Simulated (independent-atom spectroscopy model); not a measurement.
Electron backscattering and penetration of Y₂Si₃Pd

Material: Y₂Si₃Pd, density 5.274 g/cm³ (from a DFT-relaxed cell). Monte Carlo simulation with 6000 electron tracks, free-atom Dirac elastic cross sections and the Joy-Luo stopping power; no straggling, secondaries or channelling.

Beam tilt 0° from the normal.

| beam (keV) | backscatter coefficient | mean exit energy / beam energy | depth holding 99 % of tracks (nm) | median deposition depth (nm) | radius holding 90 % of exits (nm) |
| --- | --- | --- | --- | --- | --- |
| 3 | 0.32 | 0.69 | 90 | 27 | 44 |
| 7 | 0.32 | 0.70 | 320 | 100 | 170 |
| 10 | 0.31 | 0.69 | 560 | 170 | 300 |

Run: 0.77 s of CPU time on 1 thread of Intel(R) Xeon(R) Processor @ 2.60GHz (shared host), peak memory 0.87 GiB.
